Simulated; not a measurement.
CoP (CsCl type, Pm-3m), DFT-PBEsol with PAW potentials, all energies at zero smearing, with the estimated change up to a 700 eV cutoff added, with one set of potentials and settings (totals compare only within such a set). Cell of 2 atoms (1 Co, 1 P): -5833.431 eV.

```csv
element,reference phase,E (eV/atom)
Co,"P6_3/mmc, 2 atoms in the cell, spin-polarised",-5093.0002
P,"Cmce, 4 atoms in the cell",-740.0363
```

Formation energy per atom, worked out: (-5833.431 − 1×(-5093.0002) − 1×(-740.0363))/2 = -0.197 eV/atom (-19 kJ per mol of atoms), at 0 K, without zero-point energy or fitted corrections.

The cell is a constructed one: a structure type filled with these elements; neither database checked (COD, Materials Project) lists it. COD files the formula under space group No. 62, so this cell is another polymorph or a model. Its standing as an ambient phase is unchecked. The PBEsol relaxation kept the symmetry of its start; of distortions, only those at the zone centre were tested. The workflow began spin-polarised and lost its moments. The references are the lowest solids computed at this level, not always the standard phases.

Potentials: the earlier of the program's two PAW sets. The files were generated under PBE; for other functionals the program regenerates the frozen cores, and for LDA and PBEsol the local potential too.
